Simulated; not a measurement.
GaN:
```
CELL_PARAMETERS angstrom
      3.18286     0.00000     0.00000
     -1.59143     2.75644     0.00000
      0.00000     0.00000     5.18543
ATOMIC_POSITIONS crystal
  Ga 0.66667 0.33333 0.49918
  Ga 0.33333 0.66667 0.99918
  N  0.66667 0.33333 0.87582
  N  0.33333 0.66667 0.37582
```

This is the PBEsol-relaxed structure. Tensor components refer to the Cartesian frame of this cell.

**Question.** All from the unnamed program at the PBEsol level (PAW), unless another level is named. Predict the formation energy from the elements (no fitted shifts).

**Answer.** -0.58 eV/atom.

**Question.** What about the hole effective mass with spin–orbit coupling?

**Answer.** 2.1 along z (mₑ).

**Question.** What about the band gap?

**Answer.** 1.88 eV (direct).

Space group P6_3mc (wurtzite). The PBEsol relaxation kept the symmetry of its start. The references are the lowest solids computed at this level, not always the standard phases (solids in place of the gases). Spin–orbit coupling is left out wherever it is not named.

Potentials: the earlier of the program's two PAW sets. The files were generated under PBE; for other functionals the program regenerates the frozen cores, and for LDA and PBEsol the local potential too.
